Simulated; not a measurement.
# CeGe2Ir2C: settings compared

Input:

```yaml
crystal:
  lattice:
    - [0.0, 4.212409, 0.0]
    - [4.212409, 0.0, 0.0]
    - [2.106205, 2.106205, -5.667436]
  atoms:
    - { symbol: Ir, position: [0.75, 0.25, 0.5] }
    - { symbol: Ir, position: [0.25, 0.75, 0.5] }
    - { symbol: C, position: [0.0, 0.0, 0.0] }
    - { symbol: Ge, position: [0.145, 0.145, 0.71] }
    - { symbol: Ge, position: [0.855, 0.855, 0.29] }
    - { symbol: Ce, position: [0.5, 0.5, 0.0] }
  symmetry: { tolerance: 0.0003 }
kpoints:
  mp_grid: { grid: [5, 5, 5], shift: [0, 0, 0] }
magnetization:
  spin_polarized: false
scf:
  occupations: { method: fermi_dirac }
hamiltonian:
  pseudopotentials: { kind: paw }
  xc: r2scan
basis:
  ecutwfc: 500
output:
  forces: true
  stress: true
  eigenvalues: true
  write_density: true
  write_potential: true
  elf: true
  volumetric_format: npy
relax:
  max_steps: 40
  cell: {}
```

Launch command:

```bash
dft run input.yaml --threads 1 --pin off --max-ram 2560MiB --backend cpu --events-out ev --progress --plain --runs-dir out
```

Origin of the cell: a known structure type with other elements, at an estimated volume, so it need not be a known compound.

The smearing width isn't typed, so it takes its default of 0.1 eV.

Output of this run (shortened):

```
band count auto-derived: 49 (N_el = 78.0; filled up to band 39; 47 by the electrons, moments and atoms)
Pseudopotentials: kind: paw
Pseudopotential: Ir, paw, valence charge 17, recommended cutoff 500 eV (meta_gga), Ir.paw
Pseudopotential: C, paw, valence charge 4, recommended cutoff 500 eV (meta_gga), C.paw
Pseudopotential: Ge, paw, valence charge 14, recommended cutoff 500 eV (meta_gga), Ge.paw
Pseudopotential: Ce, paw, valence charge 12, recommended cutoff 500 eV (meta_gga), Ce.paw
Functional definition: r2SCAN
  exchange = r2scan_x(k0 = k0, k1 = k1, a1 = a1)
  correlation = r2scan_c
this run first makes a single point of its starting geometry, whose open f shells choose their order, for its own SCFs to start from. `scf.lower_state_search: off` leaves that single point out
Crystal: 6 atoms, lattice volume = 100.565 Å³
[… 17 lines left out …]
Initial density: superposition of atomic densities (chi_scale 0.1, normalization cell, long waves kept (reshape's long-wave potential 0.01 eV rms))
Functional: x = r2scan, c = r2scan; τ floored in thin density (d = 2e-4 eV/Å³)
SCF iter   1: F=—  HF=-39349.376117 eV  Δρ=1.25e-1  dr2=1.43e1  dr2_τ=1.07e0
SCF iter   2: F=—  HF=-39345.407353 eV  Δρ=5.86e-2  dr2=2.34e0  dr2_τ=3.63e-1  defer=17
SCF iter   3: F=—  HF=-39345.567889 eV  Δρ=1.38e-2  dr2=8.47e-2  dr2_τ=4.40e-2  defer=1
SCF iter   4: F=—  HF=-39345.669265 eV  Δρ=6.48e-3  dr2=3.28e-2  dr2_τ=2.50e-3
SCF iter   5: F=—  HF=-39345.320796 eV  Δρ=4.84e-3  dr2=2.63e-2  dr2_τ=1.11e-3
[… 5 lines left out …]
SCF iter  11: F=—  HF=-39344.977847 eV  Δρ=1.37e-4  dr2=3.66e-5  dr2_τ=2.33e-6
SCF iter  12: F=—  HF=-39344.977820 eV  Δρ=8.21e-5  dr2=1.20e-5  dr2_τ=8.05e-7
SCF iter  13: F=—  HF=-39344.977815 eV  Δρ=2.54e-5  dr2=9.02e-7  dr2_τ=1.73e-8
SCF iter  14: F=—  HF=-39344.977814 eV  Δρ=8.50e-6  dr2=1.18e-7  dr2_τ=1.51e-8
SCF iter  15: F=-39344.977814 eV  HF=-39344.977814 eV  Δρ=5.02e-6  dr2=3.53e-8  dr2_τ=1.93e-9
relax step   1: F+E_penalty+E_count = -39344.977814 eV  Δ(F+E_penalty+E_count) = +0.000e0 eV  max|allowed force component| = 6.005e0 eV/Å  Δτ_max = 0.0000 Å  P = +11.408 GPa  Ω = 100.565 Å³ […]
relax step   2: F+E_penalty+E_count = -39346.069863 eV  Δ(F+E_penalty+E_count) = -1.092e0 eV  max|allowed force component| = 2.920e0 eV/Å  Δτ_max = 0.0020 Å  P = +5.296 GPa  Ω = 101.882 Å³  e […]
relax step   3: F+E_penalty+E_count = -39346.565242 eV  Δ(F+E_penalty+E_count) = -4.954e-1 eV  max|allowed force component| = 7.863e-1 eV/Å  Δτ_max = 0.0014 Å  P = +4.002 GPa  Ω = 101.538 Å³ […]
relax step   4: F+E_penalty+E_count = -39346.643920 eV  Δ(F+E_penalty+E_count) = -7.868e-2 eV  max|allowed force component| = 2.836e-1 eV/Å  Δτ_max = 0.0038 Å  P = -0.313 GPa  Ω = 103.822 Å³ […]
relax step   5: F+E_penalty+E_count = -39346.650068 eV  Δ(F+E_penalty+E_count) = -6.148e-3 eV  max|allowed force component| = 6.199e-2 eV/Å  Δτ_max = 0.0001 Å  P = +0.238 GPa  Ω = 103.463 Å³ […]
relax step   6: F+E_penalty+E_count = -39346.650008 eV  Δ(F+E_penalty+E_count) = +6.018e-5 eV  max|allowed force component| = 8.142e-2 eV/Å  Δτ_max = 0.0056 Å  P = +0.024 GPa  Ω = 103.673 Å³ […]
relax step   7: F+E_penalty+E_count = -39346.650296 eV  Δ(F+E_penalty+E_count) = -2.883e-4 eV  max|allowed force component| = 5.478e-4 eV/Å  Δτ_max = 0.0029 Å  P = +0.008 GPa  Ω = 103.637 Å³ […]
relax step   8: F+E_penalty+E_count = -39346.654197 eV  Δ(F+E_penalty+E_count) = -3.901e-3 eV  max|allowed force component| = 2.387e-4 eV/Å  Δτ_max = 0.0000 Å  P = +0.016 GPa  Ω = 103.637 Å³  stress off target by 7.01e-2 GPa […]
relax step   9: F+E_penalty+E_count = -39346.654204 eV  Δ(F+E_penalty+E_count) = -6.758e-6 eV  max|allowed force component| = 7.548e-5 eV/Å  Δτ_max = 0.0002 Å  P = +0.000 GPa  Ω = 103.642 Å³ […]
relax step  10: F+E_penalty+E_count = -39346.654208 eV  Δ(F+E_penalty+E_count) = -4.227e-6 eV  max|allowed force component| = 7.692e-5 eV/Å  Δτ_max = 0.0000 Å  P = +0.000 GPa  Ω = 103.642 Å³  stress off target by 1.66e-3 GPa […]
SCF 11 converged in 6 iterations: F = -39346.654208 eV  dr2 = 4.56e-11
basis re-selected at this cell: Δ(F+E_penalty+E_count) = -4.227e-6 eV, ΔP = -0.000 GPa vs the last step (what re-selecting the basis moved, of the pressure what is left beyond the Pulay corre […]
SCF converged after 6 iterations
Free energy (F): -39346.654208 eV
Harris-Foulkes:  -39346.654208 eV  (|F-HF|=3.64e-11)
Internal energy: -39346.430392 eV  (E = F + TS)
E sigma→0 (E₀):  -39346.542300 eV
Entropy (-TS):   -0.223816 eV (-37.303 meV/atom)
Fermi energy:    15.549256 eV
--- Per-component energies (eV) ---
  E_band       = -605.581769
  E_kinetic    = 1933.013099
  E_local      = -9554.742825  (includes V_loc(G=0)·N_el)
  E_nonlocal   = 978.761162
  E_hartree    = 4109.315495
  E_xc         = -917.173956
  E_vxc        = -1148.390035  (∫ρ·V_xc dr)
  E_paw        = -28170.788475  (= ΣΔE_a)
  E_vpaw       = -1100.642050  (= ΣTr[D̂ρ^β])
  E_aug_tail   = 0.000010  (compensation charges beyond the density's cutoff)
  E_vtau       = 67.788011  (kinetic-family band-sum trace: ∫τ·v_τ [+ j·A + Jᵃ·Aᵃ] dr)
  E_ewald      = -7722.067186
  E_core_change = -2.747716  (= ΣΔE_core)
  E_smearing   = -0.223816  (= −TS)
  Σ components = -39346.654208   (vs F -39346.654208, Δ=0.00e0)
--- Forces (eV/Å), atoms counted from 1 ---
  atom   1  Ir    -0.000000     0.000000     0.000000
  atom   2  Ir     0.000000    -0.000000    -0.000000
  atom   3  C     -0.000000     0.000000     0.000000
  atom   4  Ge     0.000000     0.000000    -0.000077
  atom   5  Ge    -0.000000    -0.000000     0.000077
  atom   6  Ce     0.000000    -0.000000     0.000000
  max |Σ_I F_I| component: 8.67e-19 eV/Å
--- Stress (GPa, compression-positive) ---
       -0.000384       0.000000      -0.000000
        0.000000      -0.000384      -0.000000
       -0.000000      -0.000000       0.001659
  P = ⅓ Tr σ = 0.0003 GPa (0.003 kbar)
--- Relaxed structure (8 steps of the walk, 8 accepted, 2 SCFs on fresh bases) ---
  F+E_penalty+E_count = -39346.654208 eV   max|allowed force component| = 7.692e-5 eV/Å   (the final SCF, on the basis selected at the relaxed cell)
  cell:  # Å, volume = 103.6423 Å³
    - [-3.911e-15, 4.022749, 1.774e-7]
    - [4.022749, -3.911e-15, 1.774e-7]
    - [2.011375, 2.011375, -6.404587]
  atoms:
    - { symbol: Ir, position: [0.75, 0.250000, 0.5] }
    - { symbol: Ir, position: [0.250000, 0.75, 0.5] }
    - { symbol: C, position: [0.0, 0.0, 0.0] }
    - { symbol: Ge, position: [0.145858, 0.145858, 0.708285] }
    - { symbol: Ge, position: [0.854142, 0.854142, 0.291715] }
    - { symbol: Ce, position: [0.500000, 0.500000, 0.0] }
```

The same input was run again with these changes:

1. `basis.ecutrho_ratio` default → 9; `scf.lower_state_search` default → light
2. `scf.occupations.method` fermi_dirac → gaussian; `scf.occupations.width` default → 0.005; `basis.xc_grid` default → 2; `relax.f_tol` default → 0.05; `relax.max_displacement` default → 0.5
3. `scf.mixing.algorithm` default → msr1; `scf.mixing.beta` default → 0.5; `scf.mixing.ndim` default → 16; `scf.lower_state_search` default → "off"
4. `scf.max_iter` default → 2

```
 run                end  SCF iterations  volume (Å³/atom)  max force component (eV/Å)  moment (μB)  ΔE(σ→0) (meV/atom)
base          converged              97             17.27                       0.000            –                   0
   1          converged              95             17.27                       0.000            –                0.00
   2          converged              85             17.25                       0.000            –               -0.04
   3          converged              97             17.27                       0.000            –                0.00
   4  SCF not converged               2                 –                           –            –                   –
```

Energies are compared only where functional, datasets, charge and starting cell are the same.

Caveats of the base run: f shells without a U or exact exchange are poorly placed; no spin polarisation, so a magnetic state may lie lower; no spin-orbit coupling, though heavy elements are present; the given cell is far from equilibrium, with atoms too close or a volume far off; the k mesh is coarse if the cell is a metal; the relaxation held the start's symmetry, so the end may be a saddle point.

Time of the base run: 66 s on 1 thread of AMD EPYC 9R45 96-Core Processor (Zen 5), on a shared host, peak memory 0.75 GiB, from the program's own first density.
